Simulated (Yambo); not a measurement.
BSE-type run in Yambo on MgO$_{2}$H$_{2}$ (space group P-3m1, No. 164), at zero momentum.

Quantum ESPRESSO step (PBEsol, PseudoDojo standard norm-conserving files, scalar-relativistic):
```
&CONTROL
  calculation = 'nscf'
  pseudo_dir = './pseudo'
  outdir = './out'
/
&SYSTEM
  ibrav = 0
  nat = 5
  ntyp = 3
  ecutwfc = 84.0
  ecutrho = 336.0
  occupations = 'fixed'
  force_symmorphic = .true.
  nbnd = 30
/
&ELECTRONS
  conv_thr = 5e-09
  diago_full_acc = .true.
  diago_thr_init = 1e-08
/
ATOMIC_SPECIES
H 1.0080 H.upf
O 15.9990 O.upf
Mg 24.3050 Mg.upf
CELL_PARAMETERS angstrom
  3.155337833168   0.000000000000   0.000000000000
 -1.577668916584   2.732602721046   0.000000000000
  0.000000000000   0.000000000000   4.593877158000
ATOMIC_POSITIONS crystal
H   0.666666667000   0.333333333000   0.563175992800
H   0.333333333667   0.666666666333   0.436824007200
O   0.666666667000   0.333333333000   0.773215001900
O   0.333333333667   0.666666666333   0.226784998100
Mg   0.000000000333   0.000000000000   0.000000000000
K_POINTS automatic
9 9 6 0 0 0
```

Yambo input:
```
rim_cut
optics
bse
bss
dipoles
em1s
RandQpts= 1000000
RandGvec= 1 Ry
FFTGvecs= 40 Ry
Chimod= "HARTREE"
BSKmod= "SEX"
BSEmod= "resonant"
BSSmod= "hs"
BSENGexx= 15 Ry
BSENGBlk= 3 Ry
% KfnQP_E
 2.821 | 1.0 | 1.0 |
%
% BSEQptR
 1 | 1 |
%
% BSEBands
 7 | 15 |
%
% BEnRange
 0.0 | 16.2 | eV
%
% BDmRange
 0.15 | 0.15 | eV
%
BEnSteps= 324
% BLongDir
 0.0 | 0.0 | 1.0 |
%
BSHayTrs= -0.02
BSSNEig= 24
WRbsWF
% BndsRnXs
 2 | 26 |
%
NGsBlkXs= 3 Ry
% LongDrXs
 1.0 | 1.0 | 1.0 |
%
```

From the report:

The dimension is k points × valence × conduction bands = 486 × 6 × 3 = 8748.
```
  [SLEPC] Approach                          : Krylov-Schur
  [SLEPC] Number of requested eigenvalues   :  24
  [SLEPC] Number of eigenvalues        [NEV]:  24
   [K] Dimension                                    :   8748
   [K] Bands                                        :   7  15
   [K] Exchange res                                 : yes
   [K] Correlation res                              : yes
   [K] W interaction is bare                        : no
   [K] RL vectors exchange                          :  287
   [K] RL vectors correlation                       :   35
   [W] Matrix size                                  :   35
   [W] Bands                                        :   2  26
   [W] Coulomb Cutoff                               : none
   [W] Hxc Kernel                                   : HARTREE
```

Geometry relaxed with PBE+D3(BJ).
